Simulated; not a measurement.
Ag$_{2}$S (anti-fluorite)

```xyz
3
Lattice="0.0000 3.0449 3.0449 3.0449 0.0000 3.0449 3.0449 3.0449 0.0000" Properties=species:S:1:pos:R:3 pbc="T T T"
S      0.0000     0.0000     0.0000
Ag     1.5224     1.5224     1.5224
Ag     4.5673     4.5673     4.5673
```

The numbers are results of PBEsol (plane waves to 420 eV, PAW, scalar-relativistic), not measurements. Harmonic phonons by density-functional perturbation theory on a 14×14×14 k mesh, in cm⁻¹ and rounded to 5; i marks imaginary ones, q is in fractions of the reciprocal vectors of the cell shown, and the three acoustic modes at Γ are left out. No LO–TO term is included at Γ. The program warned that its band solver left a few bands short of their tolerance. Ag2S was placed on the fluorite prototype; in this space group it isn't among the measured cells at hand, so whether it has been observed is unchecked; the measured ambient cells at hand have space group No. 14. Ag2S was relaxed with its symmetry unable to fall. At this level the bands of Ag2S touch or barely overlap.

Q: Predict the phonon wavenumbers at Γ, L = (0.5, 0.0, 0.0), X = (0.5, 0.5, 0.0).

A: 
| q | wavenumbers (cm⁻¹) |
|---|---|
| Γ | 20 (×3), 85 (×3) |
| L = (0.5, 0.0, 0.0) | 15 (×2), 35, 70 (×2), 95, 160 (×2), 250 |
| X = (0.5, 0.5, 0.0) | 15 (×2), 35, 50 (×2), 105, 210 (×2), 245 |
